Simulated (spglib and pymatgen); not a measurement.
Space group Fm-3m (No. 225); a = b = c = 6.2397 Å, α = β = γ = 90.00°

```
atom  site  symmetry       x       y       z
----  ----  --------  ------  ------  ------
In      4a      m-3m  0.0000  0.0000  0.0000
Te      4b      m-3m  0.5000  0.5000  0.5000
```

Q: List the spots of the zero-order Laue zone for the beam along [011].

A: one of each Friedel pair, out to 0.96 1/Å (kinematic intensities, thin crystal, no double diffraction; above 0.5 % of the strongest):

```json
[
 {"hkl": "200", "g (1/Å)": "0.321", "d (Å)": "3.120", "I (%)": "100"},
 {"hkl": "0 2 -2", "g (1/Å)": "0.453", "d (Å)": "2.206", "I (%)": "59"},
 {"hkl": "2 2 -2", "g (1/Å)": "0.555", "d (Å)": "1.801", "I (%)": "41"},
 {"hkl": "2 -2 2", "g (1/Å)": "0.555", "d (Å)": "1.801", "I (%)": "41"},
 {"hkl": "400", "g (1/Å)": "0.641", "d (Å)": "1.560", "I (%)": "31"},
 {"hkl": "4 2 -2", "g (1/Å)": "0.785", "d (Å)": "1.274", "I (%)": "20"},
 {"hkl": "4 -2 2", "g (1/Å)": "0.785", "d (Å)": "1.274", "I (%)": "20"},
 {"hkl": "0 4 -4", "g (1/Å)": "0.907", "d (Å)": "1.103", "I (%)": "14"},
 {"hkl": "600", "g (1/Å)": "0.962", "d (Å)": "1.040", "I (%)": "12"},
 {"hkl": "2 4 -4", "g (1/Å)": "0.962", "d (Å)": "1.040", "I (%)": "12"},
 {"hkl": "2 -4 4", "g (1/Å)": "0.962", "d (Å)": "1.040", "I (%)": "12"}
]
```

Structure: Materials Project mp-2597, relaxed with DFT. Analysis: spglib and pymatgen, 0.01 Å.
